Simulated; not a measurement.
Property card for two-dimensional ScAs$_{4}$Si$_{2}$

ScAs₄Si₂:
```yaml
crystal:
  lattice:
    - [3.71130, 0.00000, 0.00000]
    - [-1.85565, 3.21408, 0.00000]
    - [0.00000, 0.00000, 46.00000]
  atoms:
    - { symbol: As, position: [0.33333, 0.66667, 0.39221] }
    - { symbol: Si, position: [0.66667, 0.33333, 0.41518] }
    - { symbol: As, position: [0.66667, 0.33333, 0.46520] }
    - { symbol: Sc, position: [0.00000, 0.00000, 0.50000] }
    - { symbol: As, position: [0.33333, 0.66667, 0.53480] }
    - { symbol: Si, position: [0.33333, 0.66667, 0.58482] }
    - { symbol: As, position: [0.66667, 0.33333, 0.60779] }
```
The layer is periodic in x and y and isolated along z.

Method: r²SCAN+D4 in a plane-wave PAW code. Lattice and atoms are relaxed at this level; other levels are named.

### Structure

| Item | Result |
|---|---|
| In-plane lattice | a = 3.711 Å |
| Distance between the outermost nuclei | 9.92 Å |

### Electronic structure

| Quantity | Value |
|---|---|
| Electronic character | metallic |
| Work function | 5.40 eV |
| Gap with spin–orbit coupling | none |

### Charges

| Quantity | Result |
|---|---|
| Bader charges | As -1.27 to -0.79, Si +1.26, Sc +1.59 e |

Space group P-3m1 (MA2Z4 (octahedral core, outer Z over the far inner Z)-type). The layer was typed in or built on a layer type; whether it exists free-standing was not checked. Symmetry was held in the r²SCAN+D4 relaxation; whether a distortion lowers the energy is not shown. The workflow began spin-polarised and lost its moments. The cell computed holds one Sc atom, so antiferromagnetic order between Sc atoms was not within reach. Scalar-relativistic: spin–orbit coupling is off unless named, which matters more the heavier the elements.

Potentials: the later of the program's two PAW sets.
